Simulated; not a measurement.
A starting guess for GeSb$_{2}$Te$_{4}$:

```yaml
crystal:
  lattice:
    - [2.13500, 1.23264, 13.90000]
    - [-2.13500, 1.23264, 13.90000]
    - [0.00000, -2.46529, 13.90000]
  atoms:
    - { symbol: Ge, position: [0.00000, 0.00000, 0.00000] }
    - { symbol: Sb, position: [0.42730, 0.42730, 0.42730] }
    - { symbol: Sb, position: [0.57270, 0.57270, 0.57270] }
    - { symbol: Te, position: [0.13270, 0.13270, 0.13270] }
    - { symbol: Te, position: [0.86730, 0.86730, 0.86730] }
    - { symbol: Te, position: [0.28980, 0.28980, 0.28980] }
    - { symbol: Te, position: [0.71020, 0.71020, 0.71020] }
```

**Question.** What pressure and largest force component does PBE+D3(BJ) (plane waves, PAW) find here?

**Answer.** -0.4 GPa and 0.87 eV/Å.

**Question.** Cell and atoms are relaxed under the start's symmetry. What changes?

**Answer.** The volume shrinks by 4.5 % and the energy changes by -22 meV/atom; space group R-3m. Structure at the end of this first relaxation, on a coarse k-mesh:
```yaml
crystal:
  lattice:
    - [2.12257, 1.22547, 13.42696]
    - [-2.12257, 1.22547, 13.42696]
    - [0.00000, -2.45094, 13.42696]
  atoms:
    - { symbol: Ge, position: [0.00000, 0.00000, 0.00000] }
    - { symbol: Sb, position: [0.42415, 0.42415, 0.42415] }
    - { symbol: Sb, position: [0.57585, 0.57585, 0.57585] }
    - { symbol: Te, position: [0.13357, 0.13357, 0.13357] }
    - { symbol: Te, position: [0.86643, 0.86643, 0.86643] }
    - { symbol: Te, position: [0.29196, 0.29196, 0.29196] }
    - { symbol: Te, position: [0.70804, 0.70804, 0.70804] }
```

Symmetry was held in the PBE+D3(BJ) relaxation. Spin–orbit coupling is left out wherever it is not named.

Potentials: the later of the program's two PAW sets.
